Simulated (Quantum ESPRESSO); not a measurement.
```
CELL_PARAMETERS angstrom
      0.00000     4.99452     4.99452
      4.99452     0.00000     4.99452
      4.99452     4.99452     0.00000
ATOMIC_POSITIONS crystal
  Sn 0.00000 0.00000 0.00000
  H  0.30926 0.07222 0.30926
  H  0.69074 0.92778 0.69074
  H  0.69074 0.69074 0.69074
  H  0.30926 0.30926 0.30926
  H  0.07222 0.30926 0.30926
  H  0.92778 0.69074 0.69074
  H  0.69074 0.69074 0.92778
  H  0.30926 0.30926 0.07222
  N  0.25000 0.25000 0.25000
  N  0.75000 0.75000 0.75000
  Cl 0.24490 0.75510 0.24490
  Cl 0.75510 0.24490 0.75510
  Cl 0.24490 0.75510 0.75510
  Cl 0.75510 0.24490 0.24490
  Cl 0.24490 0.24490 0.75510
  Cl 0.75510 0.75510 0.24490
```
The cell comes from the Materials Project (a computed structure). It is SnH8(NCl3)2 in Fm-3m; whether this form has been observed was not checked. Stability against distortions was not tested. Forces on the atoms reach 0.18 eV/Å at this level.

A lattice sum over point charges, one formal value an element (Sn +4, H +1, N -3, Cl -1), with no Sternheimer factor, costs far less than a self-consistent run. Taken along the main axis of each site's self-consistent tensor, it gives:

```csv
site,"V along that axis, point charges (a.u.)"
"H (atoms 2, 3, 4, 5, 6, 7, …)",-0.746
"Cl (atoms 12, 13, 14, 15, 16, 17)",0.058
```

Problem. How do the values of PBE PAW (JTH datasets; density from pw.x of a modified build of Quantum ESPRESSO, gradients reconstructed from it by a script) compare?

Solution. 
| site | Vzz, PAW (a.u.) | PAW over point charges |
|---|---|---|
| H | 0.322 | -0.4 |
| Cl | 1.666 | 29 |
Along that axis the sign differs on H.  Cores are frozen. Against all-electron runs on small test molecules, this scheme's |Vzz| missed by −3 to +1 % on H, −3 to −9 % on Cl.
